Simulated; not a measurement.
In3Ru:
```xyz
16
Lattice="7.0220 0.0000 0.0000 0.0000 7.0220 0.0000 0.0000 0.0000 7.2982" Properties=species:S:1:pos:R:3 pbc="T T T"
In     1.0898     1.0898     1.9238
In     5.9322     5.9322     5.3744
In     2.4212     4.6008     5.5729
In     4.6008     2.4212     1.7253
In     5.9322     5.9322     1.9238
In     1.0898     1.0898     5.3744
In     4.6008     2.4212     5.5729
In     2.4212     4.6008     1.7253
In     3.5110     0.0000     0.0000
In     3.5110     0.0000     3.6491
In     0.0000     3.5110     3.6491
In     0.0000     3.5110     0.0000
Ru     4.6064     4.6064     0.0000
Ru     2.4156     2.4156     0.0000
Ru     5.9266     1.0954     3.6491
Ru     1.0954     5.9266     3.6491
```

Relaxed with r²SCAN. Special points in fractions of this cell's reciprocal vectors: Γ (0.000, 0.000, 0.000); X (0.000, 0.500, 0.000); M (0.500, 0.500, 0.000); Z (0.000, 0.000, 0.500); R (0.000, 0.500, 0.500); A (0.500, 0.500, 0.500).

List the band energies nearest the valence-band maximum at these points for the unnamed program at the r²SCAN level (PAW).

In eV from the valence-band maximum; about four levels below and three above (degenerate sets whole), none deeper than 8.9 eV; points with the same levels are listed once.

```
k                    below                above
-  -----------------------  -------------------
Γ  -0.61 -0.55 -0.53 -0.53       0.69 0.69 0.69
X  -0.67 -0.67 -0.54 -0.54  0.65 0.65 1.35 1.35
M  -0.78 -0.78 -0.28 -0.28  0.51 0.51 1.90 1.90
Z  -0.75 -0.75 -0.72 -0.72  0.46 0.46 1.48 1.48
R  -0.88 -0.88 -0.27 -0.27  0.72 0.72 1.21 1.21
A  -0.14 -0.14 -0.08 -0.08  0.86 0.86 1.72 1.72
```

Space group P4_2/mnm. The first step of the workflow began from a Materials Project structure, measured or hypothetical; the Crystallography Open Database copy checked does not list it. Whether it is the stable phase at ambient conditions was not checked. The r²SCAN relaxation kept the symmetry of its start; whether a distortion lowers the energy is not shown. No spin polarisation was allowed. Scalar-relativistic: spin–orbit coupling is off unless named, which matters more the heavier the elements.

Potentials: the later of the program's two PAW sets.
